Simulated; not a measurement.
An input:

Input:
```yaml
crystal:
  lattice:
    - [0.0, 1.7595331608, 1.7595331608]
    - [1.7595331608, 0.0, 1.7595331608]
    - [1.7595331608, 1.7595331608, 0.0]
  atoms:
    - { symbol: Cu, position: [0.0, 0.0, 0.0] }
kpoints:
  mp_grid: { grid: [20, 20, 20] }
basis: { xc_grid: 2 }
hamiltonian:
  xc: lda
  pseudopotentials: { kind: paw }
scf:
  occupations: { method: gaussian, width: 0.1 }
relax:
  f_tol: 0.002
  max_steps: 60
  cell: { stress_tol: 0.03 }
output: { eigenvalues: true }
```

Task: How many symmetry operations and irreducible k-points will the run report?

Result: 48 operations, 256 of 8000 k-points.

Task: With a cutoff of 420 eV, how many plane waves at Γ?

Result: 181.

It took about 14 core-seconds (a rough figure) on shared server cores.

Space group Fm-3m (fcc (Cu type)). The cell was relaxed with LDA under the symmetry of its start. No spin polarisation was allowed.

Potentials: the later of the program's two PAW sets.

The program is a plane-wave DFT code.
